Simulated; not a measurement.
### Question
Each is relaxed and computed with an electronic-structure code at the HSE06 level (PAW). Which is the only one with a gap?
(A) BaTe, rock salt
(B) TiGe, rock salt
(C) HfSi, rock salt
(D) ZrSi, rock salt

### Answer
A, BaTe, rock salt. BaTe: gap 2.33 eV (indirect); TiGe: metal; ZrSi: metal; HfSi: metal. Constructed cells (a structure type filled with these elements, in neither database checked): TiGe, rock salt; ZrSi, rock salt; HfSi, rock salt. All cells were relaxed under the symmetry of their starts (and spin orders); stability against distortions was not tested throughout. Rows with no word on spin ran without spin polarisation. Spin–orbit coupling is left out wherever it is not named.

Potentials: the later of the program's two PAW sets.
